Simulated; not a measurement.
# FrCl in the rocksalt structure

The computed numbers are results of PBEsol, scalar-relativistic (no spin polarisation) in a plane-wave PAW code at 600 eV, 6×6×6 k-mesh; PAW files: the program's generated set soft_2.

```
Fr Cl
1.0
     0.00000    3.52026    3.52026
     3.52026    0.00000    3.52026
     3.52026    3.52026    0.00000
Fr Cl
1 1
Direct
  0.50000 0.50000 0.50000
  0.00000 0.00000 0.00000
```

This is a trial structure made by placing the elements on a prototype's sites, so it needn't be the stable form.

Masses typed (u): Fr 223.0.

(1) What is the high-frequency dielectric tensor ε∞ (density-functional perturbation theory, local fields included)?

(2) What is the static dielectric tensor, the lattice's part included?

(3) Give the Born effective charges (a third of the trace, site by site).

(4) List the optical modes at the zone centre without the LO–TO term, with degeneracy and infrared intensity.

(5) Where do the optical modes lie for q → 0 along (0.00, 0.00, 1.00), with the long-range field?

(6) Where do the optical modes lie for q → 0 along (0.00, 1.00, 0.00), with the long-range field?

Answers:

(1) 2.62 (isotropic)

(2) 6.44 (isotropic)

(3) Fr 1.31; Cl -1.31 e.

(4) 
```tsv
ω (cm⁻¹)	degeneracy	IR intensity ((D/Å)²/u)
91	3	3.87
```

(5) 91 (×2), 142 cm⁻¹.

(6) 91 (×2), 142 cm⁻¹.

An ε∞ of 2.62 means a refractive index of √ε∞ = 1.62 below the gap, far above the lattice modes.

With one infrared-active mode the Lyddane–Sachs–Teller relation ties the modes to the static constant, ε0 = 6.44, which is built from the same mode and Born charges: ω_LO = ω_TO √(ε0/ε∞) = 90.8 × √(6.44/2.62) = 142 cm⁻¹, and the run has a mode at 142 cm⁻¹.

The mean Born charge of Fr is 1.31 against a formal +1. It exceeds the formal charge because moving the ion changes its mixing with the anions' p states, and electrons flow along the bond.

Semilocal functionals make the gap too small and so ε∞ somewhat too large. Spin–orbit coupling, which matters for such heavy elements, is left out.

Wall times: PBEsol single point (2 atoms), 8.5 s; PBEsol phonon run, 12 s. They ran on 4 threads of Arm Neoverse V2. Launch command: `dft run input.yaml --threads 4 --pin off --max-ram 8192MiB --backend cpu --events-out ev --progress --plain --runs-dir out`. Each time covers all that its run computed. The hosts were shared with other jobs. The program was a development build.
